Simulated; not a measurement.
Ba (bcc (W type)), relaxed and computed with several functionals (plane waves, PAW).

```tsv
functional	a (Å)
r²SCAN	5.071
r²SCAN+D4	?
PBEsol	4.877
PBE	5.020
LDA	4.751
PBE+D3(BJ)	4.919
```

### Question
Some entries are withheld; supply them.

### Answer

- r²SCAN+D4, a (Å): 5.051

Relaxed far from the usual cell of the phase: Ba, bcc (W type) with LDA. All cells were relaxed under the symmetry of their starts (and spin orders); stability against distortions was not tested throughout. Spin–orbit coupling is left out wherever it is not named.

Potentials: the later of the program's two PAW sets.

The program is a plane-wave DFT code.
